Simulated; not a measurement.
Input:

Input:
```yaml
crystal:
  lattice:
    - [3.7987887149, 0.0, 0.0]
    - [0.0, 3.7987887149, 0.0]
    - [0.0, 0.0, 4.8130246196]
  atoms:
    - { symbol: Sn, position: [0.0, 0.5, 0.2380014214] }
    - { symbol: Sn, position: [0.5, 0.0, 0.7619985786] }
    - { symbol: O, position: [0.5, 0.5, 0.0] }
    - { symbol: O, position: [0.0, 0.0, 0.0] }
kpoints:
  mp_grid: { grid: [12, 12, 10] }
hamiltonian:
  xc: r2scan
  dispersion: d4
  pseudopotentials: { kind: paw }
scf:
  convergence: { dr2_threshold: 0.0000000001 }
  occupations: { method: gaussian, width: 0.05 }
output: { forces: true, stress: true, eigenvalues: true, cutoff_correction: 700 eV }
```

Output (shortened):

```
Pseudopotential: Sn, paw, valence charge 14
Pseudopotential: O, paw, valence charge 6
Functional definition: r2SCAN
Crystal: 4 atoms, lattice volume = 69.456 Å³
Basis set: ecut = 500 eV, 1769 PW (Γ), exchange–correlation on 120×120×144 points (64 copies of the dense FFT grid, shifted against one another)
Bands: 24, of which v1, the nominal top of the filled ones, is band 20 counted from 1 (19 counted from 0)
Symmetry: 16 space group operations
Space group: P4/nmm (ITA 129), of the structure as read, at distance tolerance 4.1e-5 Å
k-points: 168 of 1440
SCF iter   1: F=—  HF=-13214.996737 eV  |F-HF|=—  |Δ(HF+E_count)|=         —  Δρ=8.10e-3  dr2=3.94e-2  dr2_τ=1.16e-1  ethr=1.77e-3  ⟨swp⟩=6.0  Hψ=18584  notcnv=0
preconditioner: auto → Resta (q_TF=auto, 2.489 Å⁻¹)
SCF iter   2: F=—  HF=-13215.078621 eV  |F-HF|=—  |Δ(HF+E_count)|=   8.19e-2  Δρ=4.90e-3  dr2=9.89e-3  dr2_τ=7.40e-4  ethr=9.86e-5  ⟨swp⟩=2.1  Hψ=7838  notcnv=0
SCF iter   3: F=—  HF=-13215.079215 eV  |F-HF|=—  |Δ(HF+E_count)|=   5.94e-4  Δρ=9.83e-4  dr2=5.09e-4  dr2_τ=7.44e-5  ethr=2.47e-5  ⟨swp⟩=2.1  Hψ=7205  notcnv=0
SCF iter   4: F=—  HF=-13215.079357 eV  |F-HF|=—  |Δ(HF+E_count)|=   1.42e-4  Δρ=2.25e-4  dr2=3.29e-5  dr2_τ=2.34e-6  ethr=1.27e-6  ⟨swp⟩=2.6  Hψ=6637  notcnv=0
SCF iter   5: F=—  HF=-13215.079373 eV  |F-HF|=—  |Δ(HF+E_count)|=   1.54e-5  Δρ=1.19e-4  dr2=1.03e-5  dr2_τ=6.61e-7  ethr=8.22e-8  ⟨swp⟩=2.0  Hψ=5456  notcnv=0
SCF iter   6: F=—  HF=-13215.079370 eV  |F-HF|=—  |Δ(HF+E_count)|=   2.36e-6  Δρ=1.82e-5  dr2=2.36e-7  dr2_τ=1.48e-8  ethr=2.58e-8  ⟨swp⟩=2.1  Hψ=5634  notcnv=0
SCF iter   7: F=—  HF=-13215.079371 eV  |F-HF|=—  |Δ(HF+E_count)|=   3.12e-7  Δρ=5.99e-6  dr2=2.43e-8  dr2_τ=9.64e-10  ethr=5.91e-10  ⟨swp⟩=2.0  Hψ=7390  notcnv=0
SCF iter   8: F=—  HF=-13215.079371 eV  |F-HF|=—  |Δ(HF+E_count)|=   2.70e-8  Δρ=1.08e-6  dr2=9.18e-10  dr2_τ=4.36e-11  ethr=6.08e-11  ⟨swp⟩=2.0  Hψ=5374  notcnv=0
SCF iter   9: F=-13215.079371 eV  HF=-13215.079371 eV  |F-HF|=3.64e-12  |Δ(HF+E_count)|=  4.29e-10  Δρ=1.74e-7  dr2=2.31e-11  dr2_τ=7.40e-13  ethr=1.00e-12  ⟨swp⟩=5.8  Hψ=16164  notcnv=0
SCF 1 converged in 9 iterations: F = -13215.079371 eV  dr2 = 2.31e-11
SCF converged after 9 iterations
Free energy (F): -13215.079371 eV
Harris-Foulkes:  -13215.079371 eV  (|F-HF|=3.64e-12)
Internal energy: -13215.079357 eV  (E = F + TS)
E sigma→0 (E₀):  -13215.079364 eV
Entropy (-TS):   -0.000013 eV (-0.003 meV/atom)
Estimated correction to a cutoff of 700 eV: -0.009229 eV
Fermi energy:    10.207249 eV
--- Per-component energies (eV) ---
  E_band       = -208.933659
  E_kinetic    = 726.691612
  E_local      = -2654.050454  (includes V_loc(G=0)·N_el)
  E_nonlocal   = 30.090736
  E_hartree    = 1442.323361
  E_xc         = -896.765925
  E_vxc        = -420.240017  (∫ρ·V_xc dr)
  E_paw        = -8639.318935  (= ΣΔE_a)
  E_vpaw       = -802.422017  (= ΣTr[D̂ρ^β])
  E_aug_tail   = 0.002045  (compensation charges beyond the density's cutoff)
  E_vtau       = 26.347706  (kinetic-family band-sum trace: ∫τ·v_τ [+ j·A + Jᵃ·Aᵃ] dr)
  E_ewald      = -3225.066149
  E_disp       = -0.392405  (pairwise vdW)
  E_core_change = 1.406758  (= ΣΔE_core)
  E_smearing   = -0.000013  (= −TS)
  E_closure    = 0.000000  (closes the sum)
  Σ components = -13215.079371   (vs F -13215.079371, Δ=0.00e0)
  [band-id]    e_kinetic+e_local+e_nonlocal+2·e_hartree+e_vxc+e_vpaw+e_augmentation_tail+e_vtau = -208.933668   (vs E_band -208.933659, Δ=-8.45e-6)
--- Forces (eV/Å), atoms counted from 1 ---
  atom   1  Sn     0.00000000     0.00000000    -0.00031803
  atom   2  Sn     0.00000000     0.00000000     0.00031803
  atom   3  O      0.00000000     0.00000000     0.00000000
  atom   4  O      0.00000000     0.00000000     0.00000000
  max |Σ_I F_I| component: 0.00e0 eV/Å
--- Stress (GPa, compression-positive) ---
       -0.000321       0.000000       0.000000
        0.000000      -0.000321       0.000000
        0.000000       0.000000      -0.002446
  P = ⅓ Tr σ = -0.0010 GPa (-0.010 kbar)
--- Band table (eV; the first three rows and the last of 168) ---
  k-point 0: bands = ["-12.9320", "-12.3672", "-12.3583", "-12.3583", "-12.3245", "-12.2964", "-12.2711", "-12.2662", "-12.2235", "-12.2235", "-11.5104", "-8.7767", "2.1052", "3.0512", "3.3406", "3.3406", "6.1920", "6.4970", "6.4970", "10.1342", "12.5917", …
  k-point 1: bands = ["-12.9304", "-12.3689", "-12.3558", "-12.3558", "-12.3232", "-12.2970", "-12.2709", "-12.2675", "-12.2264", "-12.2264", "-11.5065", "-8.7767", "1.7347", "3.3514", "3.3514", "3.5312", "6.1856", "6.4957", "6.4957", "10.0435", "12.4358", …
  k-point 2: bands = ["-12.9260", "-12.3734", "-12.3484", "-12.3484", "-12.3196", "-12.2984", "-12.2711", "-12.2706", "-12.2346", "-12.2346", "-11.4962", "-8.7767", "1.2186", "3.3801", "3.3801", "4.3736", "6.1691", "6.4922", "6.4922", "9.7208", "12.1792", …
  k-point 167: bands = ["-12.8331", "-12.8331", "-12.3334", "-12.3334", "-12.3013", "-12.3013", "-12.2621", "-12.2621", "-12.2188", "-12.2188", "-9.6680", "-9.6680", "0.7072", "0.7072", "4.0722", "4.0722", "7.1709", "7.1709", "7.1744", "7.1744", "12.5667", …
```

Cost: about 28 core-seconds (a rough figure) on shared cores.

This is bulk, layered SnO, with no vacuum between the layers; its structure comes from the Materials Project. The cell was relaxed with r²SCAN+D4 under the symmetry of its start; whether a distortion lowers the energy is not shown. Spin–orbit coupling is left out wherever it is not named.

Potentials: the later of the program's two PAW sets.

The program is a plane-wave DFT code.
